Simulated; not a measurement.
MoPd:
```yaml
crystal:
  lattice:
    - [3.11978, 0.00000, 0.00000]
    - [0.00000, 3.11978, 0.00000]
    - [0.00000, 0.00000, 3.11978]
  atoms:
    - { symbol: Pd, position: [0.00000, 0.00000, 0.00000] }
    - { symbol: Mo, position: [0.50000, 0.50000, 0.50000] }
```

Relaxed with PBEsol. Special points in fractions of this cell's reciprocal vectors: Γ (0.000, 0.000, 0.000); X (0.000, 0.500, 0.000); M (0.500, 0.500, 0.000); R (0.500, 0.500, 0.500).

**Question.** List the band energies nearest the Fermi level at these points for the unnamed program at the PBEsol level (PAW).

**Answer.** In eV from the Fermi level; about four levels below and three above (degenerate sets whole), none deeper than 8.9 eV; … stands for higher levels left out; points with the same levels are listed once.

```tsv
k	below	above
Γ	-3.33 -3.33 -3.33 -0.12 -0.12	2.32 2.32 2.32
X	-2.41 -0.60 -0.60 -0.21	1.18 3.52 …
M	-4.60 -4.60 -1.78 -1.09	0.39 0.99 0.99
R	-3.10 -3.10 -3.10 -1.72 -1.72	2.61 2.61 6.74
```

Space group Pm-3m (CsCl type). The start of the workflow was typed in or built on a structure type; neither database checked (COD, Materials Project) lists it. Its standing as an ambient phase is unchecked. Symmetry was held in the PBEsol relaxation. At this level the phase is mechanically unstable. No spin polarisation was allowed. Its formation energy is positive at this level, so the cell may be metastable or incomplete. Scalar-relativistic: spin–orbit coupling is off unless named, which matters more the heavier the elements.

Potentials: the earlier of the program's two PAW sets. The files were generated under PBE; for other functionals the program regenerates the frozen cores, and for LDA and PBEsol the local potential too.
